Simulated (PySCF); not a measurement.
A molecule has these computed properties:

```
Property                                                                                             Result
-----------------------------------------------------------------------------------------------  ----------
orbital gap (B3LYP/def2-TZVPD, PySCF; gas phase, geometry B3LYP-D3(BJ)/def2-SVP)                    5.26 eV
mean static polarisability (B3LYP/def2-TZVPD, PySCF; gas phase, geometry ωB97X-D3(BJ)/def2-SVP)  62.3 bohr³
mean static polarisability (PBE/def2-TZVPD, PySCF; gas phase, geometry ωB97X-D3(BJ)/def2-SVP)    63.6 bohr³
orbital gap (PBE/def2-TZVPD, PySCF; gas phase, geometry ωB97X-D3(BJ)/def2-SVP)                      3.92 eV
highest occupied level (B3LYP/def2-TZVPD, PySCF; gas phase, geometry B3LYP-D3(BJ)/def2-SVP)       -14.35 eV
mean static polarisability (B3LYP/def2-TZVPD, PySCF; gas phase, geometry B3LYP-D3(BJ)/def2-SVP)  63.5 bohr³
orbital gap (B3LYP/def2-TZVPD, PySCF; gas phase, geometry ωB97X-D3(BJ)/def2-SVP)                    5.49 eV
highest occupied level (PBE/def2-TZVPD, PySCF; gas phase, geometry ωB97X-D3(BJ)/def2-SVP)         -13.41 eV
highest occupied level (B3LYP/def2-TZVPD, PySCF; gas phase, geometry ωB97X-D3(BJ)/def2-SVP)       -14.39 eV
```

Problem. To which candidate do these values belong?
A. F3Ga (SMILES [F][Ga]([F])[F])
B. HBeBr (SMILES [BeH][Br])
C. Br2Ga+ (SMILES [Br][Ga+][Br])
D. CH5BrGe (SMILES [CH3][GeH2][Br])

Solution. C, Br2Ga+ (SMILES [Br][Ga+][Br]). The others differ: F3Ga (SMILES [F][Ga]([F])[F]) has mean static polarisability 27.2 bohr³ (PBE/def2-TZVPD, PySCF; gas phase, geometry PBE0-D3(BJ)/def2-SVP) and orbital gap 6.22 eV (PBE/def2-TZVPD, PySCF; gas phase, geometry PBE0-D3(BJ)/def2-SVP); CH5BrGe (SMILES [CH3][GeH2][Br]) has highest occupied level -6.82 eV (PBE/def2-TZVPD, PySCF; gas phase, geometry PBE0-D3(BJ)/def2-SVP) and orbital gap 5.50 eV (PBE/def2-TZVPD, PySCF; gas phase, geometry PBE0-D3(BJ)/def2-SVP); HBeBr (SMILES [BeH][Br]) has highest occupied level -7.79 eV (PBE/def2-TZVPD, PySCF; gas phase, geometry PBE0-D3(BJ)/def2-TZVPD) and orbital gap 6.26 eV (PBE/def2-TZVPD, PySCF; gas phase, geometry PBE0-D3(BJ)/def2-TZVPD).
